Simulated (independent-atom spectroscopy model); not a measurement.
**Ce₂C₃N₆: neutron scattering length density**

Material: Ce₂C₃N₆, density 4.167 g/cm³ (from a DFT-relaxed cell). Calculated from tabulated bound coherent scattering lengths (real part) and cross sections, with absorption scaled as 1/v; nuclear scattering only.

Wavelength 4.75 Å.

- Scattering length density: 5.38 × 10⁻⁶ Å⁻²
- Critical q: 0.0164 Å⁻¹
- Absorption coefficient: 0.210 cm⁻¹
- Incoherent coefficient: 0.0188 cm⁻¹
- N × coherent cross section (no crystal structure): 0.555 cm⁻¹
- 1/e length, absorption and incoherent: 43.7 mm
- X-ray scattering length density at Cu Kα (rₑNΣf₁, Henke): 30.5 × 10⁻⁶ Å⁻²
